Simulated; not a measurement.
Start of a relaxation of IrRu3:

Space group P-6m2 (No. 187). a = 2.684 Å, b = 2.684 Å, c = 8.707 Å, α = 90.00°, β = 90.00°, γ = 120.00°
| atom | site | symmetry | x | y | z |
| --- | --- | --- | --- | --- | --- |
| Ru | 1e | -6m2 | 0.6667 | 0.3333 | 0.0000 |
| Ru | 2h | 3m. | 0.3333 | 0.6667 | 0.7500 |
| Ir | 1f | -6m2 | 0.6667 | 0.3333 | 0.5000 |

The calculation used DFT PBE, scalar-relativistic, plane waves, PAW. Cutoff 420 eV, Gaussian smearing, Γ-centred meshes. Cell and atoms relax first on a coarse mesh and then on a finer one. In between, the cell is made exact in the group found at 0.06 Å. In metals the finer mesh still leaves noise of several meV/atom or more. The steps can't lower the symmetry of their start. No spin polarisation in the relaxation; trial moments died out in a coarse test.

A guess keeps its type if space group and coordination stay and the shape of the cell changes little (axis ratios within about 15 %, angles within 6°); the volume may change.

Question: Will the relaxed cell still be of the starting type?

Answer: It keeps its type. The symmetry stays P-6m2 (No. 187). The volume per atom grows by 2.6 %, from 13.6 to 13.9 Å³. The shortest distance goes from 2.67 Å (Ir–Ru and Ru–Ru) to 2.64 Å (Ru–Ru). The ratio c/a of the conventional cell changes by a factor of 0.98. Counting neighbours within 15 % of an atom's shortest distance, the start has Ir 12, Ru 12 and the end Ir 12, Ru 12.

Energies over the elements count from the elements' standard structures at the same level, with no fitted energy shifts.

Question: At what energy does it end?

Answer: −0.03 eV/atom. Whether it is stable depends on the other phases of the system, which aren't compared here.

The last run used an 18×18×6 mesh (in the run's order of axes) for its 4-atom cell and Gaussian smearing of 0.10 eV. For metals, differences of a few meV/atom aren't resolved. Spin–orbit coupling, which can matter for Ir, is left out. Symmetry constrained the relaxation, so the result can be a saddle point.

Wall-clock times with 4 atoms in the input, where recorded: PBE single point (2 runs), 1.3 to 6.3 s each; PBE cell relaxation (2 runs), 8.5 to 72 s each. They ran on one thread of Intel Xeon 6975P-C (Granite Rapids). Launch command: `dft run input.yaml --threads 1 --pin off --max-ram 2560MiB --backend cpu --events-out ev --progress --plain --runs-dir out`. This isn't a like-for-like benchmark. The hosts were shared with other jobs. The program was a development build.
